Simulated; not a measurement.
Consider the following.

TiGa2:
```cif
data_Ga16Ti8
_chemical_formula_sum 'Ga16 Ti8'
_space_group_name_H-M_alt 'Fddd :1'
_space_group_IT_number 70
_space_group_name_Hall 'F 2 2 -1d'
_cell_length_a 5.25937
_cell_length_b 8.19849
_cell_length_c 9.23723
_cell_angle_alpha 90.000
_cell_angle_beta 90.000
_cell_angle_gamma 90.000
loop_
_atom_site_label
_atom_site_type_symbol
_atom_site_symmetry_multiplicity
_atom_site_Wyckoff_symbol
_atom_site_fract_x
_atom_site_fract_y
_atom_site_fract_z
_atom_site_occupancy
Ga1 Ga 16 f 0.00000 0.16624 0.00000 1
Ti1 Ti 8 b 0.50000 0.50000 0.50000 1
```
(The calculation used a cell of 6 atoms; values per cell refer to that cell.)

This is the PBE-relaxed structure.

Q: All from DFT-PBE with PAW potentials, unless another level is named. Give the density of states at the Fermi level.

A: 1.1 states/eV per atom (mean over ±0.08 eV).

Q: Give the formation energy from the elements (no fitted shifts).

A: -0.22 eV/atom.

The start of the workflow was typed in or built on a structure type; neither database checked (COD, Materials Project) lists it. Whether it is the stable phase at ambient conditions was not checked. Symmetry was held in the PBE relaxation; its stability against distortions is not shown here. No spin polarisation was allowed. The references are the lowest solids computed at this level, not always the standard phases. Spin–orbit coupling is left out wherever it is not named.

Potentials: the earlier of the program's two PAW sets.
